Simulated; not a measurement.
## Is this InB₂As₃ stable against decomposition?

Method: DFT PBE, scalar-relativistic, plane waves, PAW. All cells share a 420 eV cutoff and Γ-centred k meshes spaced at most about 0.3 Å⁻¹ (about 0.25 or finer for metals, 2π included). No spin polarisation.

Formation energies are uncorrected and refer to the elements' standard structures at the same level.

All energies are static (0 K, no zero-point motion). The reference form of As is held partly by dispersion forces, which this level lacks.

The competitors are the elements and 6 reference phases of this chemical system (from databases or known types: B6As, BAs, In3As, In3B, InAs, InB), relaxed at the same level; other known phases may be missing.

The candidate was reached from: random cell.

```
In B As
1.0
     4.76407    0.00000    0.00000
    -2.38203    4.12580    0.00000
     0.00000    0.00000    5.07273
In B As
1 2 3
Direct
  0.00000 0.00000 0.50000
  0.33333 0.66667 0.50000
  0.66667 0.33333 0.50000
  0.33333 0.66667 0.00000
  0.66667 0.33333 0.00000
  0.00000 0.00000 0.00000
```

Task: Is it stable, and against what?

Result: Not stable. Its formation energy is 1.103 eV/atom. The lowest competing mixture at this composition is this:

```csv
phase,space group,source,share of atoms,ΔE_f (eV/atom)
As,-,element,0.2778,-0.0010
B6As,R-3m (No. 166),Materials Project,0.3889,-0.174
InAs,F-43m (No. 216),Materials Project,0.3333,-0.244
```

The lowest database cell of As (-0.0010) lies slightly below the reference, hence the non-zero entry.

The mixture lies at -0.149 eV/atom, and the candidate lies 1.25 eV/atom above it. The candidate matches no cell in the subsets of the Crystallography Open Database and the Materials Project at hand. A phase this far over the hull is unlikely to be made.
